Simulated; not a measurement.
V2OTe2:
```yaml
crystal:
  lattice:
    - [3.94770, 0.00000, 0.00000]
    - [0.00000, 3.94770, 0.00000]
    - [0.00000, 0.00000, 34.00000]
  atoms:
    - { symbol: O, position: [0.00000, 0.00000, 0.50000] }
    - { symbol: V, position: [0.50000, 0.00000, 0.50000] }
    - { symbol: V, position: [0.00000, 0.50000, 0.50000] }
    - { symbol: Te, position: [0.50000, 0.50000, 0.55766] }
    - { symbol: Te, position: [0.50000, 0.50000, 0.44234] }
```
The run is spin-polarised.
Free-standing layer in the xy plane with vacuum along z and no interaction between images.

Relaxed with r²SCAN+D4.

Question: All from DFT-r²SCAN+D4 with PAW potentials, unless another level is named. Give the Bader charges.

Answer: O -1.29, V +1.34, Te -0.69 e.

Question: Give the net moment.

Answer: 0.00 μB per atom.

Question: What about the magnetic order?

Answer: antiferromagnetic.

Space group P4/mmm (V2Se2O-type). The layer was typed in or built on a layer type; whether it exists free-standing was not checked. The cell was relaxed with r²SCAN+D4 under the symmetry of its start, as lowered by the spin order; its stability against distortions is not shown here. The final state is antiferromagnetic, chosen from 3 collinear starts compared on coarse meshes (ties went to the first, and starts can fall back to one state), not a proven ground state. Other orbital occupations within this spin state were not tried. No Hubbard U is applied. Scalar-relativistic: spin–orbit coupling is off unless named, which matters more the heavier the elements.

Potentials: the later of the program's two PAW sets.
